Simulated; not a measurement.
## O, first-principles data

O:
```
CELL_PARAMETERS angstrom
      4.38970     0.00000     0.00000
      0.00000     3.48055     0.00000
     -2.11899     0.00000     4.05717
ATOMIC_POSITIONS crystal
  O  0.08505 0.00000 0.92769
  O  0.91495 0.00000 0.07231
  O  0.58498 0.50000 0.42761
  O  0.41502 0.50000 0.57239
```
The run started spin-polarised and ended antiferromagnetic.

Space group C2/m (No. 12), α-O2; conventional cell a = 4.649 Å, b = 3.481 Å, c = 4.390 Å, α = γ = 90.00°, β = 119.23°.

Method: DFT-r²SCAN with PAW potentials. Structure relaxed to zero pressure with the same functional. Other levels are named where they apply.

**Cell and energy**

- Volume per atom: 15.50 Å³
- Density: 1.71 g/cm³

**Electronic structure**

- Band gap: 2.69 eV (indirect)
- Valence-band maximum: at Γ
- Conduction-band minimum: at E (k = 0.500, 0.500, 0.500)
- Smallest direct gap on the standard path: 2.73 eV

**Magnetism**

- Magnetic order: antiferromagnetic
- Net moment: 0.00 μB per atom

Symmetry was held in the r²SCAN relaxation, as lowered by the spin order. Magnetic state: antiferromagnetic, chosen from 5 collinear starts compared on coarse meshes (ties went to the first, and starts can fall back to one state), not a proven ground state. Textbook magnetic order: antiferromagnetic. The substance is a gas or liquid at ambient conditions; this is its low-temperature solid. Other orbital occupations within this spin state were not tried. No Hubbard U is applied. A crystal of weakly bound molecules computed without a dispersion correction: the cell and the soft elastic constants depend strongly on that. Point labels and valley counts follow the cell and symmetry of the run, lower than the named group.

Potentials: the later of the program's two PAW sets.
